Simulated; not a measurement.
Question: Each is relaxed and computed with r²SCAN in a plane-wave PAW code. Which is the only one with a gap?
(A) AlBW, Cmcm (W on 4c, Al on 4c, B on 4c)
(B) Cs2WO2F4, C2/m (Cs on 4i, W on 2a, O on 4i, F on 8j)
(C) GeW, CsCl type
(D) Ge2W, P6/mmm (W on 1a, Ge on 2d)

Answer: B, Cs2WO2F4, C2/m (Cs on 4i, W on 2a, O on 4i, F on 8j). Cs2WO2F4: gap 2.84 eV (indirect); Ge2W: metal; AlBW: metal; GeW: metal. Constructed cells (a structure type filled with these elements, in neither database checked): Ge2W, P6/mmm (W on 1a, Ge on 2d); GeW, CsCl type. Standing as an ambient phase not checked: Cs2WO2F4, C2/m (Cs on 4i, W on 2a, O on 4i, F on 8j); AlBW, Cmcm (W on 4c, Al on 4c, B on 4c). All cells were relaxed under the symmetry of their starts (and spin orders); stability against distortions was not tested throughout. Rows with no word on spin ran without spin polarisation. Spin–orbit coupling is left out wherever it is not named.

Potentials: the later of the program's two PAW sets.
